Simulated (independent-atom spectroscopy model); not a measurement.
Model calculation of the refractive index n = 1 − δ + i β from Henke atomic scattering factors, independent atoms; the tables cover 30 eV to 30 keV.

The intended calculation: Sr₃V₂O₇, density 5.302 g/cm³, photon energy 6403.8 eV.

**Question.** This was typed. What does the program do?

```yaml
formula: Sr7V2O3
density: 5.302   # g/cm3
photon_energy: 6403.8   # eV
```

**Answer.** It runs and returns δ = 2.350e-05, β = 1.806e-06. The atom counts were typed in reverse order, Sr₇V₂O₃ for Sr₃V₂O₇. The sound input gives δ = 2.416e-05 and β = 1.682e-06.
